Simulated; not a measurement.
NaYS$_{2}$ in space group R-3m (No. 166; Y on 3b, Na on 3a, S on 6c), DFT-PBE with PAW potentials. The conduction-band minimum lies at F, with 3 equivalent valleys. Second derivatives d²E/dk² of the lowest band at one valley (eV·Å²), along Cartesian directions:

| direction | d²E/dk² |
|---|---|
| [100] | 11.41 |
| [010] | 18.39 |
| [001] | 10.47 |
| [110] | 8.854 |
| [101] | 6.472 |
| [011] | 11.85 |

Task: Find the principal effective masses, the density-of-states mass and the conductivity mass.

Result: Off-diagonal terms follow from H_xy = H[110] − (H_xx + H_yy)/2, and m*/mₑ = 7.620 eV·Å² over each eigenvalue: 0.35, 0.53, 2.0. One valley's DOS mass (m₁m₂m₃)^(1/3) = 0.71, conductivity mass 3/(Σ 1/mᵢ) = 0.57 mₑ.

Task: What effective density of states Nc follows at 300 K for parabolic valleys?

Result: Nc = 2.509e19 × 3 × (0.71)^(3/2) ≈ 4.5e19 cm⁻³.

The workflow started from an entry of the Crystallography Open Database (COD, 302 K). Whether it is the stable phase at ambient conditions was not checked. The PBE relaxation kept the symmetry of its start; its stability against distortions is not shown here. No spin polarisation was allowed. Spin–orbit coupling is left out wherever it is not named.

Potentials: the later of the program's two PAW sets.

Edges and masses are those of Kohn–Sham bands, whose gap is no quasiparticle gap.
